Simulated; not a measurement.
BN:
```xyz
2
Lattice="1.2440 0.7182 3.2260 -1.2440 0.7182 3.2260 0.0000 -1.4364 3.2260" Properties=species:S:1:pos:R:3 pbc="T T T"
B      0.0000     0.0000     9.6755
N      0.0000     0.0000     3.2198
```

x, y and z are the axes in which the lattice vectors are written.

**Question.** Give the high-frequency dielectric tensor and the Born effective charge tensors of the independent atoms from DFPT, LDA in a plane-wave PAW code.

**Answer.** 
ε∞:
```
4.95  0.00  0.00
0.00  4.95  0.00
0.00  0.00  2.82
```
Z* of atom 1 (B), rows: field, columns: displacement, in e:
```
2.69  0.00  0.00
0.00  2.69  0.00
0.00  0.00  0.76
```
Z* of atom 2 (N), rows: field, columns: displacement, in e:
```
-2.69   0.00   0.00
 0.00  -2.69   0.00
 0.00   0.00  -0.76
```

Space group R3m. The workflow started from a Materials Project entry (that database holds measured and hypothetical structures alike); the Crystallography Open Database copy checked does not list it. It is not the phase usual at ambient conditions (space group No. 186, 194, 216). The LDA relaxation kept the symmetry of its start; whether a distortion lowers the energy is not shown. A crystal of weakly bound layers computed without a dispersion correction: the cell and the soft elastic constants depend strongly on that.

Potentials: the earlier of the program's two PAW sets. The files were generated under PBE; for other functionals the program regenerates the frozen cores, and for LDA and PBEsol the local potential too.
